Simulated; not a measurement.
# Al4Te and its competing phases

All numbers below come from an electronic-structure code, DFT PBE, scalar-relativistic, plane waves, PAW. Settings: cutoff 420 eV, Γ-centred meshes spaced at most about 0.3 Å⁻¹, and about 0.25 Å⁻¹ or finer for metals (2π included), Gaussian smearing. No spin polarisation.

The zero of energy is the elements' standard structures at the same level; no fitted shifts are applied.

These are static total energies at zero pressure. Weakly bound directions are ill-defined at this level, which has no dispersion term (Al2Te3 P2_1/c). Spin–orbit coupling, which can matter for Te, is left out. The reference form of Te is held partly by dispersion forces, which this level lacks.

The competitors are the elements and 5 reference phases of this chemical system (from databases or known types: Al2Te, Al2Te3, Al2Te5, Al7Te10, AlTe), relaxed at the same level; other known phases may be missing.

The candidate was reached from: SnI4 type (P-43m).

```
CELL_PARAMETERS angstrom
5.00406 0.00000 0.00000
0.00000 5.00406 0.00000
0.00000 0.00000 5.00406
ATOMIC_POSITIONS crystal
Al 0.31321 0.31321 0.31321
Al 0.68679 0.68679 0.31321
Al 0.31321 0.68679 0.68679
Al 0.68679 0.31321 0.68679
Te 0.00000 0.00000 0.00000
```

Task: Where does it stand against these competitors?

Result: Not stable. Its formation energy is 0.423 eV/atom. The lowest competing mixture at this composition is this:

```tsv
phase	space group	source	share of atoms	ΔE_f (eV/atom)
Al	-	element	0.6667	0.000
Al2Te3	P2_1/c (No. 14)	Materials Project	0.3333	-0.456
```

The mixture lies at -0.152 eV/atom, and the candidate lies 0.57 eV/atom above it (0.58 eV/atom from unrounded values). The candidate matches no cell in the subsets of the Crystallography Open Database and the Materials Project at hand. The margin is far too high for a likely synthesis.
